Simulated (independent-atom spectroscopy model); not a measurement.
# Angle-resolved photoemission from 1.8 nm WS₂ on GaAs

Calculated: angle-resolved photoelectron peak ratio of a uniform film on a substrate, with effective attenuation lengths from TPP-2M inelastic mean free paths (nominal band gaps) corrected for elastic scattering by the single-scattering albedo, Dirac-Hartree-Slater cross sections, magic-angle geometry in the dipole approximation. Angles are from the surface normal. Film WS₂ (6.89 g/cm³) on GaAs (5.32 g/cm³), photon energy 1486.7 eV, peaks W 4d5/2 (film) and Ga 2p3/2 (substrate).

Attenuation lengths: 1.86 nm for the film peak in the film, 0.758 nm for the substrate peak in the film and 0.826 nm in the substrate.

The ratio is R = R∞·[1 − exp(−d/(L_f cos θ))]/exp(−d/(L_s cos θ)), with L_f and L_s the first two lengths and R∞ = 0.7710 the ratio of the bulk signals, which holds the third.

| emission angle (°) | film/substrate ratio |
| --- | --- |
| 0 | 5.14 |
| 10 | 5.38 |
| 20 | 6.20 |
| 30 | 8.05 |
| 40 | 12.3 |
| 45 | 16.5 |
| 50 | 24.1 |
| 55 | 39.5 |
